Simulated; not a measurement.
B₂CO (chalcopyrite, I-42d) at seven volumes, DFT-PBE with PAW potentials, shape and atoms relaxed at each. One row is withheld.

```csv
V (Å³/atom),P (GPa),gap on the k-mesh (eV)
5.919,?,?
6.114,19.38,3.02
6.309,9.00,2.99
6.504,0.01,2.96
6.699,-7.79,2.93
6.894,-14.54,2.90
7.090,-20.39,2.87
```

Q: Fit the shown pressures and predict the withheld one.

A: Third-order Birch–Murnaghan: P = (3/2)B₀(x^(7/2) − x^(5/2))[1 + (3/4)(B′ − 4)(x − 1)] with x = (V₀/V)^(2/3). Least squares on the six rows gives V₀ = 6.504 Å³/atom, B₀ = 278.7 GPa, B′ = 3.80. At V = 5.919, x = 1.0648 and P = 31.41 GPa. The run itself gave 31.39 GPa.

Q: Do the same for the gap.

A: A parabola in y = ln(V/V₀) gives E_g = 2.96 + (-1.0)y + (0)y² eV; at y = -0.0942 that is 3.05 eV. The run gave 3.05 eV.

The start of the workflow was typed in or built on a structure type; neither database checked (COD, Materials Project) lists it. Whether it is the stable phase at ambient conditions was not checked. The cell was relaxed with PBE under the symmetry of its start; whether a distortion lowers the energy is not shown.

Potentials: the earlier of the program's two PAW sets.
